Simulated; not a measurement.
BaO2:
```yaml
crystal:
  lattice:
    - [-1.88679, 1.88679, 3.37730]
    - [1.88679, -1.88679, 3.37730]
    - [1.88679, 1.88679, -3.37730]
  atoms:
    - { symbol: Ba, position: [0.00000, 0.00000, 0.00000] }
    - { symbol: O, position: [0.39124, 0.39124, 0.00000] }
    - { symbol: O, position: [0.60876, 0.60876, 0.00000] }
```

This is the PBEsol-relaxed structure.

Q: All from plane-wave PAW PBEsol, unless another level is named. Predict the electronic dielectric constant ε∞ (DFPT).

A: 3.59 (xx = yy), 3.85 (zz).

Q: And the Born charges (a third of the trace)?

A: Ba +2.92, O -1.46 e.

Q: What about the Bader charges?

A: Ba +1.55, O -0.77 e.

Space group I4/mmm (MoSi2 or CaC2 type). The workflow started from a Materials Project entry (that database holds measured and hypothetical structures alike); the Crystallography Open Database files this formula in space group No. 139, but the cells were not matched. Whether it is the stable phase at ambient conditions was not checked. The cell was relaxed with PBEsol under the symmetry of its start; whether a distortion lowers the energy is not shown. Spin–orbit coupling is left out wherever it is not named.

Potentials: the later of the program's two PAW sets.
